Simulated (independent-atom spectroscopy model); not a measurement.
Simulated: specular X-ray reflectivity by Parratt recursion with Névot-Croce roughness and Henke factors; no beam divergence or background; θ is the grazing angle of incidence, not 2θ. Photon energy 6930.3 eV (λ = 1.7890 Å).

Question: A film of GaAs lies on Si (density 2.33 g/cm³, roughness 0.26 nm). What thickness, density and surface roughness give this curve?

(θ (°), log₁₀ R): (0.080, -0.01), (0.110, -0.01), (0.140, -0.01), (0.170, -0.02), (0.200, -0.02), (0.230, -0.03), (0.260, -0.04), (0.290, -0.05), (0.320, -0.08), (0.350, -0.27), (0.380, -0.86), (0.410, -0.85), (0.440, -1.66), (0.470, -1.27), (0.500, -1.39), (0.530, -2.07), (0.560, -1.87), (0.590, -1.69), (0.620, -2.02), (0.650, -2.60), (0.680, -2.18), (0.710, -2.07), (0.740, -2.40), (0.770, -2.94), (0.800, -2.52), (0.830, -2.37), (0.860, -2.64), (0.890, -3.20), (0.920, -2.88), (0.950, -2.64), (0.980, -2.80), (1.010, -3.33), (1.040, -3.27), (1.070, -2.91), (1.100, -2.94), (1.130, -3.35), (1.160, -3.65), (1.190, -3.21), (1.220, -3.10), (1.250, -3.35), (1.280, -3.87), (1.310, -3.56), (1.340, -3.29), (1.370, -3.39), (1.400, -3.85), (1.430, -3.95), (1.460, -3.54), (1.490, -3.48), (1.520, -3.77), (1.550, -4.23), (1.580, -3.86), (1.610, -3.63), (1.640, -3.74), (1.670, -4.20), (1.700, -4.23), (1.730, -3.84), (1.760, -3.79), (1.790, -4.09), (1.820, -4.51), (1.850, -4.14)

Answer: The curve was made with thickness 37.3 nm, density 4.84 g/cm³ and roughness 0.13 nm. In a fit the fringe spacing fixes the thickness, the fringe contrast, and the critical angle where the film's is the higher one, the density, and the decay at high angle the roughness. Three successive clear minima on this grid, from 1.55° to 1.82°, give λ/(2Δsin θ) ≈ 38 nm without a refraction correction.
